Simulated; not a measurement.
An input:

Input:
```yaml
crystal:
  lattice:
    - [4.7339042108, -2.7257659613, 0.0]
    - [4.7339042108, 2.7257659613, 0.0]
    - [0.0, 0.0, 5.175839584]
  atoms:
    - { symbol: Cu, position: [0.6704378709, 0.3295621291, 0.4963336165] }
    - { symbol: Cu, position: [0.3295621291, 0.6704378709, 0.9963336165] }
    - { symbol: Ge, position: [0.3320058748, 0.9952334517, 0.5081506431] }
    - { symbol: Ge, position: [0.6679941252, 0.0047665483, 0.0081506431] }
    - { symbol: Ge, position: [0.0047665483, 0.6679941252, 0.5081506431] }
    - { symbol: Ge, position: [0.9952334517, 0.3320058748, 0.0081506431] }
    - { symbol: N, position: [0.3338542876, 0.0319132665, 0.1442395534] }
    - { symbol: N, position: [0.6661457124, 0.9680867335, 0.6442395534] }
    - { symbol: N, position: [0.9680867335, 0.6661457124, 0.1442395534] }
    - { symbol: N, position: [0.0319132665, 0.3338542876, 0.6442395534] }
    - { symbol: N, position: [0.6873875399, 0.3126124601, 0.1108959905] }
    - { symbol: N, position: [0.3126124601, 0.6873875399, 0.6108959905] }
kpoints:
  mp_grid: { grid: [9, 9, 8] }
basis: { xc_grid: 2 }
hamiltonian:
  xc: pbesol
  pseudopotentials: { kind: paw }
scf:
  occupations: { method: gaussian, width: 0.05 }
relax:
  f_tol: 0.002
  max_steps: 60
  cell: { stress_tol: 0.03 }
output: { eigenvalues: true }
```

Q: How many symmetry operations and irreducible k-points will the run report?

A: 4 operations, 125 of 648 k-points.

Q: With a cutoff of 420 eV, how many plane waves at Γ?

A: 2635.

It took roughly 9 core-minutes on shared server cores.

Space group Cmc2_1. The workflow started from a Materials Project entry (that database holds measured and hypothetical structures alike); the Crystallography Open Database copy checked does not list it. Whether it is the stable phase at ambient conditions was not checked. The PBEsol relaxation kept the symmetry of its start; whether a distortion lowers the energy is not shown. No spin polarisation was allowed.

Potentials: the later of the program's two PAW sets.

The program is a plane-wave DFT code.
